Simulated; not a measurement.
Values for one crystal, relaxed and computed with PBE (plane waves, PAW); other levels are named.

| Item | Value |
|---|---|
| Volume per atom | 7.95 Å³ |
| Electronic character | metallic (no gap) |
| Density of states at the Fermi level | 0.30 states/eV per atom (mean over ±0.08 eV) |
| Formation energy from the elements (no fitted shifts) | 0.57 eV/atom |

Question: Pick the material that matches.
(A) AlC2N, R3m (Al on 3a, N on 3a, C on 3a, C on 3a)
(B) Cr2C, P4/nmm (Cr on 2a, Cr on 2c, C on 2c)
(C) ReC, CsCl type
(D) TiC2, P6/mmm (Ti on 1a, C on 2d)

Answer: D, TiC2, P6/mmm (Ti on 1a, C on 2d)

The start of the workflow was typed in or built on a structure type; neither database checked (COD, Materials Project) lists it. Its standing as an ambient phase is unchecked. Symmetry was held in the PBE relaxation; whether a distortion lowers the energy is not shown. No spin polarisation was allowed. The volume moved by 22 % from the start of the relaxation. Its formation energy is positive at this level, so the cell may be metastable or incomplete. The references are the lowest solids computed at this level, not always the standard phases.

Potentials: the earlier of the program's two PAW sets.
